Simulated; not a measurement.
Data:

Relaxed hypothetical YSi (rock salt):

```yaml
crystal:
  lattice:
    - [0.00000, 2.87174, 2.87174]
    - [2.87174, 0.00000, 2.87174]
    - [2.87174, 2.87174, 0.00000]
  atoms:
    - { symbol: Si, position: [0.00000, 0.00000, 0.00000] }
    - { symbol: Y, position: [0.50000, 0.50000, 0.50000] }
```

Two-dimensional scan of atom 2 (Y, nearest neighbour Si at 2.872 Å; its periodic images, 4.1 Å or more away, move with it): u runs along (0.707, 0.707, 0.000), v along (0.000, 0.000, 1.000) (Cartesian). Cell and other atoms are fixed.

Computed with PBEsol (plane waves to 420 eV, PAW, scalar-relativistic). k mesh 11×11×11 (Γ-centred), Fermi-Dirac smearing 0.05 eV. Energies are smeared free energies. With partly filled bands, energies and forces of such displacements shift with the k mesh and the smearing. YSi is run without spin polarisation. YSi was placed on the rocksalt prototype; in this space group it isn't among the measured cells at hand, so it is a hypothetical phase, unless it forms under other conditions. YSi was relaxed with its symmetry unable to fall. ΔE is measured from the undisplaced structure. Axes are in Å.

The scan covers u from -0.430 to 0.430 Å in 5 points and v from -0.430 to 0.430 Å in 5 points.

Is the undisplaced position a minimum, a maximum or a saddle of this map?

A minimum.

What are the two principal curvatures of the energy at the centre?

5.9 eV/Å², isotropic.

(A displaced cell: forces are minus the slopes of the energy, force constants its curvatures, and phonons follow from these.)
